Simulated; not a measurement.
With DFT-PBEsol with PAW potentials, K2Te in the anti-fluorite structure (Fm-3m) relaxes to a = 8.092 Å. K has 4 nearest neighbours from 3.50 Å (tetrahedral); Te has 8 nearest neighbours from 3.50 Å (cubic). Its formation energy from the elements is -1.00 eV/atom, with no fitted shifts.

The Kohn–Sham gap is 2.16 eV (indirect). The valence maximum lies on the K–Γ line, 22 % of the way from K and the conduction minimum at Γ. HSE06 on the same cell gives 3.02 eV. Gap from PBEsol with spin–orbit coupling: 1.95 eV. The electron mass is 0.29 mₑ (isotropic).

The bulk modulus is 143 kbar. The relaxed-ion elastic constants in GPa are C11 = 24.1, C12 = 9.3, C44 = 6.7. The elastic constants imply a Debye temperature near 155 K. Perturbation theory gives ε∞ = 3.54. Born charges are K +0.95, Te -1.91 e. Bader charges are K +0.74, Te -1.49 e.

The first step of the workflow began from a Materials Project structure, measured or hypothetical; the Crystallography Open Database files this formula in space group No. 225, but the cells were not matched. Its standing as an ambient phase is unchecked. The cell was relaxed with PBEsol under the symmetry of its start; whether a distortion lowers the energy is not shown. The references are the lowest solids computed at this level, not always the standard phases. Spin–orbit coupling is left out wherever it is not named.

Potentials: the later of the program's two PAW sets.
